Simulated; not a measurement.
Here is the system:

PtS in space group P4_2/mmc (No. 131; Pt on 2c, S on 2e), a = b = 3.5086 Å, c = 6.0567 Å, α = β = γ = 90.00°.

This is the HSE06-relaxed structure.

All from HSE06 in a plane-wave PAW code, unless another level is named. Predict the band gap.

1.82 eV (direct).

What about the valence-band maximum?

at M.

The cell is a constructed one: a structure type filled with these elements; the Crystallography Open Database files this formula in space group No. 131, but the cells were not matched. Its standing as an ambient phase is unchecked. The HSE06 relaxation kept the symmetry of its start; its stability against distortions is not shown here. No spin polarisation was allowed. The hybrid was solved on a coarse mesh, the path and, where they were found, the r²SCAN edge points; its band edges are the extreme levels among these. Spin–orbit coupling is left out wherever it is not named.

Potentials: the later of the program's two PAW sets.
